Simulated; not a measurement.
# What DFT gives for Nb$_{4}$Te$_{4}$SeI$_{4}$

```yaml
crystal:
  lattice:
    - [0.04748, 5.71531, 5.73491]
    - [5.75966, 0.07707, 5.70533]
    - [5.78250, 5.70857, 0.05423]
  atoms:
    - { symbol: Nb, position: [0.39657, 0.39403, 0.42498] }
    - { symbol: Nb, position: [0.80410, 0.39728, 0.39997] }
    - { symbol: Nb, position: [0.38809, 0.39930, 0.80769] }
    - { symbol: Nb, position: [0.40737, 0.79430, 0.40348] }
    - { symbol: Te, position: [0.60830, 0.61539, 0.61361] }
    - { symbol: Te, position: [0.15017, 0.60508, 0.61637] }
    - { symbol: Te, position: [0.62435, 0.62678, 0.12750] }
    - { symbol: Te, position: [0.61810, 0.13356, 0.62796] }
    - { symbol: I, position: [0.12928, 0.11992, 0.11593] }
    - { symbol: I, position: [0.60617, 0.11703, 0.12821] }
    - { symbol: I, position: [0.13244, 0.12861, 0.59932] }
    - { symbol: I, position: [0.11736, 0.63598, 0.13813] }
    - { symbol: Se, position: [0.94809, 0.84874, 0.85832] }
```

Method: PBE, no spin polarisation; PAW, plane waves to 420 eV, 3×3×3 (shifted by 0, 0.5, 0 steps) mesh, fermi-dirac occupations (width 0.1 eV), atoms fixed.

Is it stable against the elements?

0.25 eV an atom against the elements' usual phases (free molecules for gases, crystals otherwise, with no correction for O₂ or N₂), so at this geometry it isn't bound against them. Relaxing would lower it.

Is there a gap?

It is a metal on this mesh, though the bands barely overlap, with about 12 states/eV a cell as the mean within 0.25 eV of the Fermi level, mostly Nb d (61 %) and Se p (15 %).

Where is the largest force?

The largest is on Te5: 9.44 eV/Å, components (4.31, 7.33, 4.10). It makes 147° with the line to a nearest neighbour, Nb4 at 2.35 Å, pointing away from it.

Describe some of the short contacts.

Nb–Te at 2.34 Å: least valence density 0.81 e/Å³ and ELF 0.45 there. I–Se at 2.59 Å: least valence density 0.50 e/Å³ and ELF 0.52 there. Se–Te at 2.81 Å: least valence density 0.33 e/Å³ and ELF 0.37 there. These are pseudo-fields; inside the PAW spheres they differ from the all-electron ones.

Origin: a cell with a point defect, so it need not be a known compound. Caveats: many states at the Fermi level without spin polarisation, so a magnetic state may lie lower; the k mesh is coarse if the cell is a metal; atoms or cell far from equilibrium.

The run behind this (13 atoms in its input) needed 2.1 min (wall time) on 2 threads of Arm Neoverse N1. Command: `dft run input.yaml --threads 2 --pin off --max-ram 2560MiB --backend cpu --events-out ev --progress --plain --runs-dir out`. The host was shared, and the program was a development build.
